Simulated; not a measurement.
**Li3CaPCO7: ⁴³Ca NMR of the central transition**

Cell: a Materials Project structure (computed, not necessarily an observed phase), atoms as given.

```
Li Ca P C O
1.0
     4.92767    0.00000    0.00000
     0.00000    6.95336    0.00000
    -0.63648    0.00000    8.89857
Li Ca P C O
6 2 2 2 14
Direct
  0.74443 0.75000 0.92199
  0.23197 0.95038 0.73781
  0.23197 0.54962 0.73781
  0.76803 0.45038 0.26219
  0.76803 0.04962 0.26219
  0.25557 0.25000 0.07801
  0.76207 0.25000 0.65072
  0.23793 0.75000 0.34928
  0.71269 0.75000 0.59966
  0.28731 0.25000 0.40034
  0.71600 0.25000 0.96347
  0.28400 0.75000 0.03653
  0.96196 0.25000 0.92190
  0.33165 0.75000 0.89360
  0.50902 0.25000 0.86496
  0.83060 0.92776 0.68778
  0.83060 0.57224 0.68778
  0.39543 0.75000 0.60130
  0.22368 0.25000 0.56947
  0.77632 0.75000 0.43053
  0.60457 0.25000 0.39870
  0.16940 0.42776 0.31222
  0.16940 0.07224 0.31222
  0.49098 0.75000 0.13504
  0.66835 0.25000 0.10640
  0.03804 0.75000 0.07810
```

Sites (sets of like atoms) are named by element and the number of their first atom in this list.

Level of theory: DFT, r2SCAN, plane waves and PAW, scalar-relativistic, 500 eV cutoff, Γ-centred 4×3×3 k-points, Fermi–Dirac smearing 0.02 eV.

⁴³Ca has I = 7/2 and Q = -40.80 mb (Pyykkö 2018); at 28.2 T its Larmor frequency is ν₀ = 80.9 MHz. Only the quadrupole interaction is simulated: positions count from each site's isotropic chemical shift, and J coupling is left out, as are shift anisotropy and dipolar coupling, which fast spinning averages.

Q: Simulate the second-order pattern (fast magic-angle spinning, Gaussian broadening 0.03 kHz) of site Ca (7 O at 2.29–2.70 Å).

A: The calculation gives C_Q = -3.12 MHz and η = 0.18, so ν_Q = 0.223 MHz and the centre of gravity lies at -3.84 ppm (-0.310 kHz).

```json
{"offset (kHz)": "-0.8079", "height": "0"}
{"offset (kHz)": "-0.7879", "height": "1"}
{"offset (kHz)": "-0.7679", "height": "4"}
{"offset (kHz)": "-0.7479", "height": "7"}
{"offset (kHz)": "-0.7279", "height": "7"}
{"offset (kHz)": "-0.7079", "height": "7"}
{"offset (kHz)": "-0.6879", "height": "7"}
{"offset (kHz)": "-0.6679", "height": "8"}
{"offset (kHz)": "-0.6479", "height": "8"}
{"offset (kHz)": "-0.6279", "height": "8"}
{"offset (kHz)": "-0.6078", "height": "8"}
{"offset (kHz)": "-0.5878", "height": "8"}
{"offset (kHz)": "-0.5678", "height": "9"}
{"offset (kHz)": "-0.5478", "height": "10"}
{"offset (kHz)": "-0.5278", "height": "22"}
{"offset (kHz)": "-0.5078", "height": "43"}
{"offset (kHz)": "-0.4878", "height": "57"}
{"offset (kHz)": "-0.4678", "height": "75"}
{"offset (kHz)": "-0.4478", "height": "88"}
{"offset (kHz)": "-0.4278", "height": "74"}
{"offset (kHz)": "-0.4078", "height": "62"}
{"offset (kHz)": "-0.3878", "height": "57"}
{"offset (kHz)": "-0.3678", "height": "54"}
{"offset (kHz)": "-0.3478", "height": "52"}
{"offset (kHz)": "-0.3278", "height": "52"}
{"offset (kHz)": "-0.3078", "height": "52"}
{"offset (kHz)": "-0.2878", "height": "52"}
{"offset (kHz)": "-0.2678", "height": "54"}
{"offset (kHz)": "-0.2478", "height": "56"}
{"offset (kHz)": "-0.2278", "height": "59"}
{"offset (kHz)": "-0.2078", "height": "64"}
{"offset (kHz)": "-0.1878", "height": "74"}
{"offset (kHz)": "-0.1678", "height": "93"}
{"offset (kHz)": "-0.1478", "height": "100"}
{"offset (kHz)": "-0.1278", "height": "82"}
{"offset (kHz)": "-0.1078", "height": "68"}
{"offset (kHz)": "-0.0878", "height": "53"}
{"offset (kHz)": "-0.0678", "height": "21"}
{"offset (kHz)": "-0.0478", "height": "2"}
{"offset (kHz)": "-0.0278", "height": "0"}
```

At this cell the principal stresses reach 5 GPa in size with r2SCAN, which can matter for small gradients. The largest force is 0.9 eV/Å, so the atoms aren't at the calculated equilibrium and relaxing them would move these values.

Time and hardware: a run of the calculation behind this (26 atoms in its input) took 1.7 min (wall time) on one thread of Arm Neoverse V2. The command was `dft run input.yaml --threads 1 --pin off --max-ram 2560MiB --backend cpu --events-out ev --progress --plain --runs-dir out`. The host was shared with other jobs. The program was a development build.
